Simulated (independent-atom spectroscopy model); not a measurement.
Calculated: angle-resolved photoelectron peak ratio of a uniform film on a substrate, with effective attenuation lengths from TPP-2M inelastic mean free paths (nominal band gaps) corrected for elastic scattering by the single-scattering albedo, Dirac-Hartree-Slater cross sections, magic-angle geometry in the dipole approximation. Angles are from the surface normal. Film LiF (2.46 g/cm³) on SrTiO₃ (5.12 g/cm³), photon energy 9251.7 eV, peaks F 1s (film) and Ti 1s (substrate).

Attenuation lengths: 23.3 nm for the film peak in the film, 12.8 nm for the substrate peak in the film and 5.83 nm in the substrate.

Q: The model is R = R∞·[1 − exp(−d/(L_f cos θ))]/exp(−d/(L_s cos θ)), with L_f and L_s the lengths of the film and substrate peaks in the film, and R∞ = 0.4120 the ratio of the two bulk signals. How thick is the film?

| emission angle (°) | film/substrate ratio |
| --- | --- |
| 0 | 0.0396 |
| 10 | 0.0403 |
| 20 | 0.0424 |
| 30 | 0.0465 |
| 40 | 0.0535 |
| 45 | 0.0587 |
| 50 | 0.0656 |
| 55 | 0.0751 |

A: d = 2.0 nm. At normal emission 1 − exp(−d/L_f) = 0.0821 and exp(−d/L_s) = 0.855, which gives R ≈ 0.0396.
